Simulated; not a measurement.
CdO:
```cif
data_Cd4O4
_chemical_formula_sum 'Cd4 O4'
_space_group_name_H-M_alt 'Fm-3m'
_space_group_IT_number 225
_space_group_name_Hall '-F 4 2 3'
_cell_length_a 4.70803
_cell_length_b 4.70803
_cell_length_c 4.70803
_cell_angle_alpha 90.000
_cell_angle_beta 90.000
_cell_angle_gamma 90.000
loop_
_atom_site_label
_atom_site_type_symbol
_atom_site_symmetry_multiplicity
_atom_site_Wyckoff_symbol
_atom_site_fract_x
_atom_site_fract_y
_atom_site_fract_z
_atom_site_occupancy
Cd1 Cd 4 a 0.00000 0.00000 0.00000 1
O1 O 4 b 0.50000 0.50000 0.50000 1
```
(The calculation used a cell of 2 atoms; values per cell refer to that cell.)

Relaxed with r²SCAN.

Decompose the optical modes at the zone centre into irreducible representations, and say which are infrared and Raman allowed.

Point group m-3m: Γ_opt = T1u. Infrared: T1u. Raman: none.

Assign frequencies (DFPT, r²SCAN (plane waves, PAW); without the LO–TO term).

T1u 263 cm⁻¹.

Symmetry was held in the r²SCAN relaxation; phonons on a q-mesh show no instability.

Potentials: the earlier of the program's two PAW sets.
